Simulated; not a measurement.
Ti2CH2O2:
```xyz
7
Lattice="3.0690 0.0000 0.0000 -1.5345 2.6578 0.0000 0.0000 0.0000 40.0000" Properties=species:S:1:pos:R:3 pbc="T T F"
H      0.0000     1.7719    16.6119
O      0.0000     1.7719    17.5842
Ti     1.5345     0.8859    18.8533
C      0.0000     0.0000    20.0000
Ti     0.0000     1.7719    21.1467
O      1.5345     0.8859    22.4158
H      1.5345     0.8859    23.3881
```
Free-standing layer in the xy plane with vacuum along z and no interaction between images.

Relaxed with PBE.

Question: All from the unnamed program at the PBE level (PAW), unless another level is named. Give the electronic character.

Answer: metallic.

Question: Predict the work function.

Answer: 1.89 eV.

Space group P-3m1 (M2XT2 MXene (fcc sites)-type). The layer was typed in or built on a layer type; whether it exists free-standing was not checked. Symmetry was held in the PBE relaxation; its stability against distortions is not shown here. No spin polarisation was allowed. Without spin polarisation and U, an open-shell compound can come out a false metal.

Potentials: the later of the program's two PAW sets.
